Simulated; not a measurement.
Gd3InN:
```
CELL_PARAMETERS angstrom
      4.87583     0.00000     0.00000
      0.00000     4.87583     0.00000
      0.00000     0.00000     4.87583
ATOMIC_POSITIONS crystal
  Gd 0.50000 0.50000 0.00000
  Gd 0.00000 0.50000 0.50000
  Gd 0.50000 0.00000 0.50000
  N  0.50000 0.50000 0.50000
  In 0.00000 0.00000 0.00000
```
Starting moments (μB, in the order of the atoms Gd Gd Gd N In): 7.5 7.5 7.5 -0.2 -0.3.

Relaxed with r²SCAN. Special points in fractions of this cell's reciprocal vectors: Γ (0.000, 0.000, 0.000); X (0.000, 0.500, 0.000); M (0.500, 0.500, 0.000); R (0.500, 0.500, 0.500).

Task: List the band energies nearest the Fermi level at these points for r²SCAN (plane waves, PAW).

Result: In eV from the Fermi level; about four levels below and three above (degenerate sets whole), none deeper than 8.9 eV; points with the same levels are listed once.

```json
[
 {"k": "Γ ↑", "below": "-1.59 -1.59 -1.27 -1.27 -1.27", "above": "1.33 1.33 1.33"},
 {"k": "X ↑", "below": "-1.26 -1.26 -0.83 -0.01", "above": "1.18 1.68 2.53 2.53"},
 {"k": "M ↑", "below": "-3.23 -2.30 -2.30 -1.57", "above": "0.83 0.83 0.94 0.94"},
 {"k": "R ↑", "below": "-5.37 -5.37 -5.37 -0.81 -0.81 -0.81", "above": "0.24 0.24 0.24"},
 {"k": "Γ ↓", "below": "-0.43 -0.43 -0.01 -0.01 -0.01", "above": "0.47 0.47 0.47"},
 {"k": "X ↓", "below": "-2.73 -2.73 -0.84 -0.84", "above": "0.35 0.93 1.21"},
 {"k": "M ↓", "below": "-3.01 -1.91 -1.91 -1.38", "above": "1.21 1.21 1.28"},
 {"k": "R ↓", "below": "-4.99 -4.99 -4.99 -0.54 -0.54 -0.54", "above": "1.23 1.23 1.23"}
]
```

Space group Pm-3m (anti-perovskite). The workflow started from an entry of the Crystallography Open Database (COD). Whether it is the stable phase at ambient conditions was not checked. The r²SCAN relaxation kept the symmetry of its start; its stability against distortions is not shown here. The final state is ferromagnetic, not a proven ground state. Caveat: open 4f shells can settle in a state that is not the lowest. Other orbital occupations within this spin state were not tried. No Hubbard U is applied. Spin–orbit coupling is left out wherever it is not named.

Potentials: the later of the program's two PAW sets.
